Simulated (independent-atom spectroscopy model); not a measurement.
**Microprobe k-ratios of NaCd₄As₃**

Material: NaCd₄As₃, density 6.002 g/cm³ (from a cell in the Crystallography Open Database). Simulated microprobe data: single-scattering Monte Carlo (8000 tracks, Dirac elastic cross sections, Joy-Luo stopping), k-ratios against notional pure-element standards, absorption on the way out, no fluorescence or Coster-Kronig feeding. H to Be give no line.

Beam 15 keV at normal incidence, take-off angle 52.5°.

```tsv
line	mass share (%)	k-ratio	k / mass fraction	escaping fraction	mean depth (nm)
Na Kα	3.3	0.0190	0.58	0.40	310
Cd Lα	64.5	0.612	0.95	0.88	270
As Lα	32.2	0.228	0.71	0.53	300
```

Run: 0.71 s of CPU time on 1 thread of Intel(R) Xeon(R) Processor @ 2.60GHz (shared host), peak memory 0.87 GiB. The time includes the standards where they had not yet been cached.
